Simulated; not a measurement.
According to LDA (plane waves, PAW), Cu3Se2 in the tetragonal phase (P-42_1m; Cu on 2a, Cu on 4e, Se on 4e) relaxes to a = 6.136 Å, c = 4.302 Å. Cu on 2a has 4 nearest neighbours from 2.47 Å (tetrahedral). Against the elements it lies at -0.12 eV/atom, with no fitted shifts.

Electronic character: metallic (no gap).

An equation-of-state fit gives a bulk modulus of 96.7 GPa.

The workflow started from an entry of the Crystallography Open Database (COD). Whether it is the stable phase at ambient conditions was not checked. The cell was relaxed with LDA under the symmetry of its start; whether a distortion lowers the energy is not shown. No spin polarisation was allowed. The references are the lowest solids computed at this level, not always the standard phases. Spin–orbit coupling is left out wherever it is not named.

Potentials: the later of the program's two PAW sets.
